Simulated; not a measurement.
An unnamed-code run. Input:

Unnamed-code input:
```yaml
crystal:
  lattice:
    - [4.9168166318, 0.0, 0.0]
    - [0.0, 4.9168166318, 0.0]
    - [0.0, 0.0, 4.9168166318]
  atoms:
    - { symbol: Ca, position: [0.0, 0.0, 0.0] }
    - { symbol: Pb, position: [0.0, 0.5, 0.5] }
    - { symbol: Pb, position: [0.5, 0.0, 0.5] }
    - { symbol: Pb, position: [0.5, 0.5, 0.0] }
kpoints:
  mp_grid: { grid: [8, 8, 8] }
  band_path:
    path:
      - [[0.0, 0.0, 0.0], [0.0, 0.5, 0.0], [0.5, 0.5, 0.0], [0.0, 0.0, 0.0], [0.5, 0.5, 0.5], [0.0, 0.5, 0.0]]  # Γ-X-M-Γ-R-X
      - [[0.5, 0.5, 0.5], [0.5, 0.5, 0.0]]  # R-M
    npoints: 18
hamiltonian:
  xc: r2scan
  pseudopotentials: { kind: paw }
scf:
  n_extra_bands: 8
  convergence: { dr2_threshold: 0.0000000001 }
  occupations: { method: gaussian, width: 0.1 }
checkpoint: { write: metal.run }
output:
  forces: true
  stress: true
  eigenvalues: true
  cutoff_correction: 700 eV
  dos:
    e_range: [-15.0, 12.0]
    de: 0.05
    nscf_kmesh: { grid: [13, 13, 13] }
    projected: { site_lists: { cell: [Ca, Pb] } }
```

Output (shortened):

```
Pseudopotentials: kind: paw
Pseudopotential: Ca, paw, valence charge 10
Pseudopotential: Pb, paw, valence charge 14
Functional definition: r2SCAN
Crystal: 4 atoms, lattice volume = 118.864 Å³
Basis set: ecut = 500 eV, 2969 PW (Γ), exchange–correlation on 144×144×144 points (64 copies of the dense FFT grid, shifted against one another)
Bands: 34, of which v1, the nominal top of the filled ones, is band 26 counted from 1 (25 counted from 0)
Symmetry: 48 space group operations
Space group: Pm-3m (ITA 221), of the structure as read, at distance tolerance 4.9e-5 Å
k-points: 35 of 512
PAW frozen core: Ca, regenerated for the run's functional
PAW frozen core: Pb, regenerated for the run's functional
Initial wavefunctions: pseudopotential atomic-orbital guess
Eigensolver: davidson
Functional: x = r2scan, c = r2scan; τ floored in thin density (d = 2e-4 eV/Å³)
SCF iter   1: F=—  HF=-37585.806673 eV  |F-HF|=—  |Δ(HF+E_count)|=         —  Δρ=7.60e-3  dr2=9.87e-2  dr2_τ=8.87e-3  ethr=1.77e-3  ⟨swp⟩=11.0  Hψ=6850  notcnv=0
all-band conjugate gradients solve this SCF's bands
preconditioner: auto → Kerker (q_TF=auto, 2.377 Å⁻¹)
SCF iter   2: F=—  HF=-37585.851495 eV  |F-HF|=—  |Δ(HF+E_count)|=   4.48e-2  Δρ=4.02e-3  dr2=4.20e-2  dr2_τ=3.40e-4  ethr=1.90e-4  ⟨swp⟩=2.1  Hψ=2007  notcnv=0  defer=59
SCF iter   3: F=—  HF=-37585.841952 eV  |F-HF|=—  |Δ(HF+E_count)|=   9.54e-3  Δρ=1.16e-3  dr2=4.91e-3  dr2_τ=1.32e-4  ethr=8.08e-5  ⟨swp⟩=2.7  Hψ=2221  notcnv=0  defer=59
SCF iter   4: F=—  HF=-37585.841423 eV  |F-HF|=—  |Δ(HF+E_count)|=   5.29e-4  Δρ=2.96e-4  dr2=2.01e-4  dr2_τ=5.18e-6  ethr=9.44e-6  ⟨swp⟩=2.0  Hψ=1291  notcnv=0  defer=59
SCF iter   5: F=—  HF=-37585.841471 eV  |F-HF|=—  |Δ(HF+E_count)|=   4.84e-5  Δρ=8.60e-5  dr2=7.52e-6  dr2_τ=3.93e-7  ethr=3.87e-7  ⟨swp⟩=2.0  Hψ=2008  notcnv=0  defer=59
SCF iter   6: F=—  HF=-37585.841478 eV  |F-HF|=—  |Δ(HF+E_count)|=   6.52e-6  Δρ=2.48e-5  dr2=5.88e-7  dr2_τ=5.68e-8  ethr=1.45e-8  ⟨swp⟩=2.0  Hψ=1379  notcnv=0  defer=59
SCF iter   7: F=—  HF=-37585.841477 eV  |F-HF|=—  |Δ(HF+E_count)|=   4.84e-7  Δρ=7.74e-6  dr2=1.16e-7  dr2_τ=1.82e-9  ethr=1.13e-9  ⟨swp⟩=3.0  Hψ=2094  notcnv=0  defer=59
SCF iter   8: F=—  HF=-37585.841477 eV  |F-HF|=—  |Δ(HF+E_count)|=   1.03e-7  Δρ=2.05e-6  dr2=1.11e-8  dr2_τ=1.02e-10  ethr=2.24e-10  ⟨swp⟩=2.1  Hψ=1912  notcnv=0  defer=59
SCF iter  10: F=-37585.841477 eV  HF=-37585.841477 eV  |F-HF|=2.91e-11  |Δ(HF+E_count)|=  5.82e-10  Δρ=2.40e-7  dr2=4.82e-11  dr2_τ=5.44e-12  ethr=1.00e-12  ⟨swp⟩=11.6  Hψ=5846  notcnv=0
SCF 1 converged in 10 iterations: F = -37585.841477 eV  dr2 = 4.82e-11
NSCF: frozen V_eff on 110 k-points
NSCF: frozen V_eff on 84 k-points
SCF converged after 10 iterations
Free energy (F): -37585.841477 eV
Harris-Foulkes:  -37585.841477 eV  (|F-HF|=2.91e-11)
Internal energy: -37585.834283 eV  (E = F + TS)
E sigma→0 (E₀):  -37585.837880 eV
Entropy (-TS):   -0.007195 eV (-1.799 meV/atom)
Estimated correction to a cutoff of 700 eV: -0.001624 eV
Fermi energy:    10.308390 eV
--- Per-component energies (eV) ---
  E_band       = -286.720941
  E_kinetic    = 1146.116698
  E_local      = -3819.190991  (includes V_loc(G=0)·N_el)
  E_nonlocal   = 1114.056377
  E_hartree    = 1478.101626
  E_xc         = -759.950681
  E_vxc        = -628.697984  (∫ρ·V_xc dr)
  E_paw        = -32169.538955  (= ΣΔE_a)
  E_vpaw       = -1099.494290  (= ΣTr[D̂ρ^β])
  E_aug_tail   = 0.000055  (compensation charges beyond the density's cutoff)
  E_vtau       = 44.285801  (kinetic-family band-sum trace: ∫τ·v_τ [+ j·A + Jᵃ·Aᵃ] dr)
  E_ewald      = -4578.104254
  E_core_change = 2.675842  (= ΣΔE_core)
  E_smearing   = -0.007195  (= −TS)
  E_closure    = 0.000000  (closes the sum)
  Σ components = -37585.841477   (vs F -37585.841477, Δ=0.00e0)
  [band-id]    e_kinetic+e_local+e_nonlocal+2·e_hartree+e_vxc+e_vpaw+e_augmentation_tail+e_vtau = -286.721083   (vs E_band -286.720941, Δ=-1.42e-4)
--- Forces (eV/Å), atoms counted from 1 ---
  atom   1  Ca     0.00000000     0.00000000     0.00000000
  atom   2  Pb     0.00000000     0.00000000     0.00000000
  atom   3  Pb     0.00000000     0.00000000     0.00000000
  atom   4  Pb     0.00000000     0.00000000     0.00000000
  max |Σ_I F_I| component: 0.0 eV/Å
--- Stress (GPa, compression-positive) ---
        0.001717       0.000000       0.000000
        0.000000       0.001717       0.000000
        0.000000       0.000000       0.001717
  P = ⅓ Tr σ = 0.0017 GPa (0.017 kbar)
  The stress holds the Pulay correction. Without it, at fixed plane waves, as pw.x and ABINIT print it: P = -0.0058 GPa
  The stress includes an estimate of the error left by incomplete SCF convergence (largest component 0.0001 GPa).
--- Band table (eV; the first three rows and the last of 35) ---
  k-point 0: bands = ["-33.1846", "-13.3224", "-13.3224", "-13.3224", "-7.4439", "-7.4439", "-7.4439", "-7.4243", "-7.2779", "-7.2779", "-7.1751", "-7.1751", "-7.1751", "-7.1262", "-7.1262", "-6.9902", "-6.9737", "-6.9737", "-6.9737", "-1.3399", "3.3843", "3.3843", "7.5378", "7.5378", "7.5378", "12.4664", "12.4664", "12.4664", "12.5824", "13.0720", "13.0720", "13.2070", "13.2070", "13.2070"]
  k-point 1: bands = ["-33.1846", "-13.3241", "-13.3226", "-13.3226", "-7.4411", "-7.4279", "-7.4279", "-7.4134", "-7.2756", "-7.2676", "-7.1778", "-7.1746", "-7.1746", "-7.1348", "-7.1260", "-6.9988", "-6.9925", "-6.9925", "-6.9737", "-1.2411", "3.0122", "3.4144", "7.6290", "7.6290", "7.8806", "11.4858", "11.9167", "11.9167", "12.8729", "13.1141", "13.2159", "13.8188", "13.8188", "14.1157"]
  k-point 2: bands = ["-33.1845", "-13.3284", "-13.3231", "-13.3231", "-7.4343", "-7.3839", "-7.3823", "-7.3823", "-7.2698", "-7.2390", "-7.1848", "-7.1740", "-7.1740", "-7.1594", "-7.1256", "-7.0444", "-7.0444", "-7.0230", "-6.9737", "-0.9518", "2.2012", "3.4908", "7.8805", "7.8805", "8.6153", "10.4853", "11.1964", "11.1964", "12.8215", "13.2379", "13.6886", "13.8691", "14.0751", "14.0751"]
  k-point 34: bands = ["-33.1841", "-13.3286", "-13.3286", "-13.3286", "-7.3453", "-7.3453", "-7.3453", "-7.3261", "-7.3000", "-7.3000", "-7.3000", "-7.1624", "-7.1624", "-7.1624", "-7.1351", "-7.1351", "-6.9968", "-6.9968", "-6.9968", "1.7756", "1.7756", "1.7756", "5.9117", "6.8922", "6.8922", "6.8922", "11.9736", "13.9480", "13.9480", "14.1592", "14.1592", "14.1592", "16.3577", "16.3577"]
  band table: 34 of 34 bands, residual norms ≤ 1.0e-3 eV
```

Cost: very roughly 60 core-seconds on shared cores.

The workflow started from a Materials Project entry (that database holds measured and hypothetical structures alike); the Crystallography Open Database files this formula in space group No. 221, but the cells were not matched. Its standing as an ambient phase is unchecked. Symmetry was held in the r²SCAN relaxation; whether a distortion lowers the energy is not shown. Spin–orbit coupling is left out wherever it is not named.

Potentials: the later of the program's two PAW sets.

The unnamed code is a plane-wave DFT program.
